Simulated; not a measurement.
A relaxation computed with an electronic-structure code, from input to last step.

```yaml
crystal:
  lattice:
    - [0.0, -3.2442292413, 3.2442292413]
    - [-3.2442292413, 3.2442292413, 0.0]
    - [-3.2442292413, -3.2442292413, -3.2442292413]
  atoms:
    - { symbol: Ti, position: [0.6666666667, 0.3333333333, 0.1666666667] }
    - { symbol: Ti, position: [0.3333333333, 0.6666666667, 0.8333333333] }
    - { symbol: Ti, position: [0.0, 0.0, 0.5] }
    - { symbol: Ni, position: [0.3333333333, 0.6666666667, 0.3333333333], spin: 2.0 }
    - { symbol: Mg, position: [0.0, 0.0, 1.0] }
    - { symbol: Mg, position: [0.6666666667, 0.3333333333, 0.6666666667] }
basis:
  ecutwfc: 420
kpoints:
  mp_grid: { grid: [12, 12, 6] }
hamiltonian:
  xc: pbe
scf:
  occupations: { method: gaussian, width: 0.1 }
output:
  forces: true
  stress: true
  eigenvalues: true
  populations: true
  write_density: true
  write_potential: true
  elf: true
  volumetric_format: npy
magnetization:
  spin_polarized: true
relax:
  adjacent_minimum: "off"
  f_tol: 0.015
  max_steps: 60
  cell: { stress_tol: 0.15 }
```

```bash
dft run input.yaml --threads 1 --pin off --max-ram 2560MiB --backend cpu --events-out ev --progress --plain --runs-dir out
```

Method: DFT PBE, scalar-relativistic, plane waves, PAW.

Of 6 frames 5 are shown, positions in Å and forces in eV/Å; the SCF threshold varies from step to step. Steps run on the plane waves of an earlier cell, with a Pulay correction in the pressure. The basis is chosen afresh for the last frame, the zero of the energies, and at times for earlier ones too; energy and pressure step there, also at an unchanged geometry.

```xyz
6
Lattice="0.0000 -3.2442 3.2442 -3.2442 3.2442 0.0000 -3.2442 -3.2442 -3.2442" Properties=species:S:1:pos:R:3:forces:R:3 pbc="T T T" step=1 free_energy_over_end_meV_per_atom=10.20 pressure_GPa=-1.16
Ti   -1.6221   -1.6221    1.6221   -0.3537   -0.3537   -0.3537
Ti   -4.8663   -1.6221   -1.6221    0.0000    0.0000    0.0000
Ti   -1.6221   -1.6221   -1.6221    0.3537    0.3537    0.3537
Ni   -3.2442    0.0000    0.0000    0.0000    0.0000    0.0000
Mg   -3.2442   -3.2442   -3.2442   -0.1189   -0.1189   -0.1189
Mg   -3.2442   -3.2442    0.0000    0.1189    0.1189    0.1189
6
Lattice="0.0000 -3.2221 3.2221 -3.2221 3.2221 0.0000 -3.2178 -3.2178 -3.2178" Properties=species:S:1:pos:R:3:forces:R:3 pbc="T T T" step=2 free_energy_over_end_meV_per_atom=8.82 pressure_GPa=1.40
Ti   -1.6973   -1.6973    1.5248    0.3657    0.3657    0.3657
Ti   -4.8296   -1.6074   -1.6074    0.0000    0.0000    0.0000
Ti   -1.5219   -1.5219   -1.5219   -0.3657   -0.3657   -0.3657
Ni   -3.2207    0.0014    0.0014    0.0000    0.0000    0.0000
Mg   -3.2109   -3.2109   -3.2109    0.2929    0.2929    0.2929
Mg   -3.2261   -3.2261   -0.0040   -0.2929   -0.2929   -0.2929
6
Lattice="0.0000 -3.2296 3.2296 -3.2296 3.2296 0.0000 -3.2401 -3.2401 -3.2401" Properties=species:S:1:pos:R:3:forces:R:3 pbc="T T T" step=3 free_energy_over_end_meV_per_atom=0.15 pressure_GPa=-0.06
Ti   -1.6693   -1.6693    1.5603   -0.0192   -0.0192   -0.0192
Ti   -4.8532   -1.6236   -1.6236    0.0000    0.0000    0.0000
Ti   -1.5673   -1.5673   -1.5673    0.0192    0.0192    0.0192
Ni   -3.2331   -0.0035   -0.0035    0.0000    0.0000    0.0000
Mg   -3.2226   -3.2226   -3.2226    0.0123    0.0123    0.0123
Mg   -3.2542   -3.2542   -0.0246   -0.0123   -0.0123   -0.0123
6
Lattice="0.0000 -3.2261 3.2261 -3.2261 3.2261 0.0000 -3.2459 -3.2459 -3.2459" Properties=species:S:1:pos:R:3:forces:R:3 pbc="T T T" step=4 free_energy_over_end_meV_per_atom=0.00 pressure_GPa=0.01
Ti   -1.6736   -1.6736    1.5525   -0.0026   -0.0026   -0.0026
Ti   -4.8556   -1.6295   -1.6295    0.0000    0.0000    0.0000
Ti   -1.5657   -1.5657   -1.5657    0.0026    0.0026    0.0026
Ni   -3.2327   -0.0066   -0.0066    0.0000    0.0000    0.0000
Mg   -3.2248   -3.2248   -3.2248    0.0039    0.0039    0.0039
Mg   -3.2603   -3.2603   -0.0343   -0.0039   -0.0039   -0.0039
6
Lattice="0.0000 -3.2247 3.2247 -3.2247 3.2247 0.0000 -3.2495 -3.2495 -3.2495" Properties=species:S:1:pos:R:3:forces:R:3 pbc="T T T" step=6 free_energy_over_end_meV_per_atom=0.00 pressure_GPa=0.00
Ti   -1.6750   -1.6750    1.5497    0.0008    0.0008    0.0008
Ti   -4.8577   -1.6330   -1.6330    0.0000    0.0000    0.0000
Ti   -1.5662   -1.5662   -1.5662   -0.0008   -0.0008   -0.0008
Ni   -3.2330   -0.0083   -0.0083    0.0000    0.0000    0.0000
Mg   -3.2274   -3.2274   -3.2274    0.0004    0.0004    0.0004
Mg   -3.2634   -3.2634   -0.0386   -0.0004   -0.0004   -0.0004
```

The run took 6.3 min on 1 thread of Intel(R) Xeon(R) Platinum 8488C (Sapphire Rapids) (shared host), peak memory 0.95 GiB.